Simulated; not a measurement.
## Perturbing Bi2S3

Base: a COD entry, ions relaxed with PBE at fixed cell.

Space group Pnma (No. 62); a = 11.3450, b = 3.9940, c = 11.1930 Å.

| site | Wyckoff | site symmetry | x | y | z |
| --- | --- | --- | --- | --- | --- |
| Bi1 | 4c | .m. | 0.4866 | 0.2500 | 0.3251 |
| Bi5 | 4c | .m. | 0.3388 | 0.7500 | 0.0320 |
| S9 | 4c | .m. | 0.2845 | 0.2500 | 0.1922 |
| S13 | 4c | .m. | 0.5498 | 0.7500 | 0.1292 |
| S17 | 4c | .m. | 0.3780 | 0.7500 | 0.4438 |

One atom of each set is listed.

Level of theory: DFT, PBE, plane waves and PAW, scalar-relativistic, 420 eV cutoff, Γ-centred 3×7×3 k-points, Fermi–Dirac smearing 0.02 eV.

**Question.** Variant: atom 12 (S) replaced by Se, ions relaxed, the cell held. What happens to the gradients (10²¹ V/m²)?

**Answer.** 

| site | atoms alike | V_zz base | η base | V_zz variant | η variant |
| --- | --- | --- | --- | --- | --- |
| Bi1 | 1 | 7.66 | 0.99 | -7.26 | 0.70 |
| Bi2 | 1 | 7.66 | 0.99 | 8.21 | 0.94 |
| Bi3 | 1 | 7.66 | 0.99 | 8.14 | 0.68 |
| Bi4 | 1 | 7.66 | 0.99 | -8.17 | 0.51 |
| Bi5 | 1 | -19.52 | 0.08 | -17.86 | 0.09 |
| Bi6 | 1 | -19.52 | 0.08 | -20.3 | 0.03 |
| Bi7 | 1 | -19.52 | 0.08 | -19.68 | 0.11 |
| Bi8 | 1 | -19.52 | 0.08 | -13.74 | 0.18 |
| S10 | 1 | -2.67 | 0.34 | -2.26 | 0.36 |
| S11 | 1 | -2.67 | 0.34 | -2.81 | 0.21 |
| S12 | 1 | -2.67 | 0.34 | Se 3.07 | 0.77 |
| S13 | 1 | 4.24 | 0.94 | -3.92 | 0.99 |
| S17 | 1 | -8.90 | 0.16 | -7.92 | 0.15 |
| S20 | 1 | -8.90 | 0.16 | -8.69 | 0.13 |

The largest change of V_zz along a kept axis among the elements kept is on Bi8, from -19.52 to -13.74. In per cent, |V_zz| changes by -30 to +7 on Bi, -15 to +5 on S (all sites that start above 0.5, bar those whose gradient vanishes or changes sign or whose main axis turns by over 40°). Where |V_zz| stays above 0.1 and the axes keep their order, η moves most on Bi3, from 0.99 to 0.68. On Bi4, Bi1, S13 the largest principal value lies along another axis in the second run, so the two V_zz can't be compared directly. The table leaves out 6 of the 20 sites, with |V_zz| up to 8.91; their tensors move by 0.36 at most along any direction. The statements above cover all sites. The number of symmetry-distinct sites goes from 5 to 20.

The Se atoms stand 3.99 Å apart, so this is an ordered compound, not a dilute alloy. The relaxation keeps the symmetry of the start, which can hold atoms on axes and η at zero.

Spin–orbit coupling is left out, which by the program's warning shifts gradients at and beside heavy atoms such as Bi by some per cent, and by up to a factor of two.

Run times: of two timed runs behind this (inputs of 20 atoms), the shorter took 4.3 min of wall time and the longer 8.7 min, on 2 threads of Intel Xeon at 2.5 GHz (Skylake/Cascade Lake). Launch command: `dft run input.yaml --threads 2 --pin off --max-ram 5120MiB --backend cpu --events-out ev --progress --plain --runs-dir out`. The hosts were shared, so the times are rough. The program was a development build.
